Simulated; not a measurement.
Problem. Each is relaxed and computed with an electronic-structure code at the PBE level (PAW). Which is the only one with a gap?
(A) BaHfO3, cubic perovskite
(B) HfGe, P6/mmm (Hf on 3f, Ge on 1a, Ge on 2d)
(C) HfSi, NiAs type
(D) BaAg2As2, I4/mmm (Ba on 2a, Ag on 4d, As on 4e)

Solution. A, BaHfO3, cubic perovskite. BaHfO3: gap 3.62 eV (indirect); HfSi: metal; HfGe: metal; BaAg2As2: metal. Constructed cells (a structure type filled with these elements, in neither database checked): HfSi, NiAs type; HfGe, P6/mmm (Hf on 3f, Ge on 1a, Ge on 2d). Standing as an ambient phase not checked: BaAg2As2, I4/mmm (Ba on 2a, Ag on 4d, As on 4e). All cells were relaxed under the symmetry of their starts (and spin orders); stability against distortions was not tested throughout. Rows with no word on spin ran without spin polarisation. Scalar-relativistic: spin–orbit coupling is off unless named, which matters more the heavier the elements.

Potentials: the later of the program's two PAW sets.
